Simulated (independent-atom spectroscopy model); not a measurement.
## X-ray reflectivity of SiO₂ / GaAs

Calculated: specular X-ray reflectivity by Parratt recursion with Névot-Croce roughness and Henke factors; no beam divergence or background; θ is the grazing angle of incidence, not 2θ. Photon energy 8047.8 eV; layers from the top.

| layer | density (g/cm³) | thickness (nm) | roughness of its top (nm) |
| --- | --- | --- | --- |
| SiO₂ | 2 | 3.39 | 0.81 |
| GaAs | 5.32 | substrate | 0.5 |

| θ (°) | log₁₀ R |
| --- | --- |
| 0.1 | -0.01 |
| 0.15 | -0.01 |
| 0.2 | -0.02 |
| 0.25 | -0.03 |
| 0.3 | -0.11 |
| 0.35 | -1.04 |
| 0.4 | -1.59 |
| 0.45 | -2.05 |
| 0.5 | -2.46 |
| 0.55 | -2.88 |
| 0.6 | -3.28 |
| 0.65 | -3.65 |
| 0.7 | -3.86 |
| 0.75 | -3.88 |
| 0.8 | -3.84 |
| 0.85 | -3.80 |
| 0.9 | -3.78 |
| 0.95 | -3.78 |
| 1 | -3.81 |
| 1.05 | -3.85 |
| 1.1 | -3.91 |
| 1.15 | -3.97 |
| 1.2 | -4.06 |
| 1.25 | -4.15 |
| 1.3 | -4.25 |
| 1.35 | -4.36 |
| 1.4 | -4.48 |
| 1.45 | -4.60 |
| 1.5 | -4.73 |
| 1.55 | -4.87 |
| 1.6 | -5.02 |
| 1.65 | -5.16 |
| 1.7 | -5.30 |
| 1.75 | -5.44 |
| 1.8 | -5.57 |
| 1.85 | -5.69 |
| 1.9 | -5.79 |
| 1.95 | -5.87 |
| 2 | -5.95 |
| 2.05 | -6.01 |

The reflectivity stays below one half from 0.35° on. Away from its ends the grid shows 1 minimum deeper than 0.02 in log₁₀ R, and log₁₀ R is -6.0 at 2.05°.
